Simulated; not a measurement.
Values for one crystal, relaxed and computed with an electronic-structure code at the r²SCAN level (PAW); other levels are named.

```yaml
volume_per_atom: 12.46 Å³
electronic_character: metallic (no gap)
Density of states at the Fermi level: 0.46 states/eV per atom (mean over ±0.08 eV)
Formation energy from the elements (no fitted shifts): -0.29 eV/atom
```

### Question
Pick the material that matches.
A. Al2Au, fluorite or antifluorite type
B. Ba2Hg, MoSi2 or CaC2 type
C. Zr2Ni, I4/mcm (Zr on 8h, Ni on 4a)
D. MnNi, CsCl type

### Answer
D, MnNi, CsCl type

Space group Pm-3m (CsCl type). The first step of the workflow began from a Materials Project structure, measured or hypothetical; the Crystallography Open Database files this formula in space group No. 221, but the cells were not matched. Whether it is the stable phase at ambient conditions was not checked. The r²SCAN relaxation kept the symmetry of its start; whether a distortion lowers the energy is not shown. The final state is ferromagnetic, chosen from 5 collinear starts compared on coarse meshes (ties went to the first, and starts can fall back to one state), not a proven ground state. Other orbital occupations within this spin state were not tried. The references are the lowest solids computed at this level, not always the standard phases. The manganese reference at this level is an antiferromagnetic Cmcm phase, not α-Mn (plain r²SCAN puts it about 0.13 eV/atom below the α-Mn state found).

Potentials: the later of the program's two PAW sets.
